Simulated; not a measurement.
A starting guess for GePd3:

```
CELL_PARAMETERS angstrom
      0.00000     3.19163     3.19163
      3.19163     0.00000     3.19163
      3.19163     3.19163     0.00000
ATOMIC_POSITIONS crystal
  Ge 0.00000 0.00000 0.00000
  Pd 0.50000 0.50000 0.50000
  Pd 0.25000 0.25000 0.25000
  Pd 0.75000 0.75000 0.75000
```

Q: What pressure does PBE (plane waves, PAW) find here?

A: -9.0 GPa.

Q: Cell and atoms are relaxed under the start's symmetry. What changes?

A: The volume shrinks by 6.6 % and the energy changes by -32 meV/atom; space group Fm-3m. Structure at the end of this first relaxation, on a coarse k-mesh:
```
CELL_PARAMETERS angstrom
      0.00000     3.12017     3.12017
      3.12017     0.00000     3.12017
      3.12017     3.12017     0.00000
ATOMIC_POSITIONS crystal
  Ge 0.00000 0.00000 0.00000
  Pd 0.50000 0.50000 0.50000
  Pd 0.25000 0.25000 0.25000
  Pd 0.75000 0.75000 0.75000
```

The cell is a constructed one: a structure type filled with these elements; neither database checked (COD, Materials Project) lists it. Its standing as an ambient phase is unchecked. The cell was relaxed with PBE under the symmetry of its start; its stability against distortions is not shown here. No spin polarisation was allowed.

Potentials: the later of the program's two PAW sets.
